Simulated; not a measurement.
The cell whose phonons are given is a generated cell of NiSb: the first start was made by placing the elements on the sites of a structure type, and the end was not matched to a known phase here, so it may be hypothetical.

Phonons of a relaxed structure of NiSb by density-functional perturbation theory (low response-accuracy setting, no LO–TO term) at Γ and zone-boundary points with q components 0 or ½ of the primitive reciprocal vectors. The numbers are results of PBEsol (plane waves to 420 eV, PAW, scalar-relativistic), not measurements. Γ-centred k-mesh 14×14×14, Fermi–Dirac smearing 0.05 eV. The values are rounded to 5 cm⁻¹; in metals and narrow-gap cells they move by 10 % and more with mesh and smearing.

```yaml
crystal:
  lattice:
    - [-1.87993, 1.87993, 4.77078]
    - [1.87993, -1.87993, 4.77078]
    - [1.87993, 1.87993, -4.77078]
  atoms:
    - { symbol: Ni, position: [0.75000, 0.25000, 0.50000] }
    - { symbol: Ni, position: [0.00000, 0.00000, 0.00000] }
    - { symbol: Sb, position: [0.50000, 0.50000, 0.00000] }
    - { symbol: Sb, position: [0.25000, 0.75000, 0.50000] }
```

Space group I4₁/amd (No. 141).

| q | wavenumbers (cm⁻¹; i marks imaginary) |
|---|---|
| Γ | 95i, 85i, 0 (×3), 15 (×2), 135 (×2), 150 (×2), 170 |
| N (½, 0, 0) | 90i, 80i, 45, 85, 95, 105 (×2), 110, 115, 120, 150, 160 |
| X (½, ½, 0) | 100i (×2), 45i (×2), 30 (×2), 115 (×2), 160 (×4) |
| M (½, ½, ½) | 85i (×2), 55i (×2), 50 (×2), 125 (×4), 140 (×2) |

It is dynamically unstable: imaginary modes at Γ (95i cm⁻¹), N (½, 0, 0) (90i cm⁻¹), X (½, ½, 0) (100i cm⁻¹), M (½, ½, ½) (85i cm⁻¹).

No spin polarisation in the result. A magnetic state may lie lower.
